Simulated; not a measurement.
# Ra₂BrN (space group R-3m, from a cell of Ba2BrN)

Method: PBEsol, scalar-relativistic; no spin polarisation; PAW, 600 eV, Γ-centred 8×8×8 mesh, 0.05 eV Gaussian smearing; PAW files: the program's generated set soft_2.

```
Ra Br N
1.0
     2.09647    1.21040    8.11400
    -2.09647    1.21040    8.11400
     0.00000   -2.42080    8.11400
Ra Br N
2 1 1
Direct
  0.22888 0.22888 0.22888
  0.77112 0.77112 0.77112
  0.00000 0.00000 0.00000
  0.50000 0.50000 0.50000
```

The start was a prototype's sites filled with these elements, not a measured cell.

The cell has space group R-3m (read at 0.01 Å). In it the stress is -0.03, -0.03, 0.11, 0.00, 0.00, 0.00 GPa, so the shape isn't fully relaxed, and the largest force component 0.001 eV/Å. Each change below starts from this cell, without further relaxation. Stress is in GPa, positive in compression, in the order xx, yy, zz, yz, xz, xy; energies are counted from the cell above.

Q: What stress follows from an engineering strain of -2 % in yy, atoms carried along?

A: 0.49, 1.22, 0.76, -0.14, 0.00, 0.00 GPa; the energy changes by 9.0 meV per cell. The gap on the mesh goes from 0.64 eV to 0.66 eV.
| atom | Fx (eV/Å) | Fy | Fz |
| --- | --- | --- | --- |
| Ra1 | 0.000 | 0.020 | 0.041 |
| Ra2 | 0.000 | -0.020 | -0.041 |
| Br3 | 0.000 | 0.000 | 0.000 |
| N4 | 0.000 | 0.000 | 0.000 |
The change of the stress over the strain gives a clamped-atom stiffness of about 62 GPa for this component, a secant value that lies under the elastic constant in tension and over it in compression, by several per cent for each per cent of strain.
In a harmonic crystal the energy would rise by V(½Cε² − σ₀ε), with σ₀ the stress of the unstrained cell, = 9.1 meV, which matches.

Kohn–Sham gaps of semilocal functionals lie under measured ones, often by a third or more. Spin–orbit coupling, which matters for such heavy elements, is left out.

Run times: of two timed runs behind this (PBEsol single point; inputs of 4 atoms), the shorter took 13 s of wall time and the longer 16 s, on 4 threads (processor not recorded). The program was a development build.
